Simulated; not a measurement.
### Question
SiNi₂ in space group Pnma (No. 62; Ni on 4c, Ni on 4c, Si on 4c) is relaxed with r²SCAN in a plane-wave PAW code. What lattice parameters of the conventional cell result?

### Answer
a = 4.947 Å, b = 3.693 Å, c = 7.002 Å.

### Question
Give the free coordinates with the occupied sites.

### Answer
In one choice of origin and axes:

| atom | site | symmetry | x | y | z |
|---|---|---|---|---|---|
| Ni | 4c | .m. | 0.0421 | 0.2500 | 0.7051 |
| Ni | 4c | .m. | 0.1702 | 0.2500 | 0.0599 |
| Si | 4c | .m. | 0.2112 | 0.2500 | 0.3853 |

### Question
Is it a metal or does it have a gap at this level?

### Answer
No gap at this level.

The r²SCAN relaxation kept the symmetry of its start. The workflow began spin-polarised and lost its moments.

Potentials: the later of the program's two PAW sets.
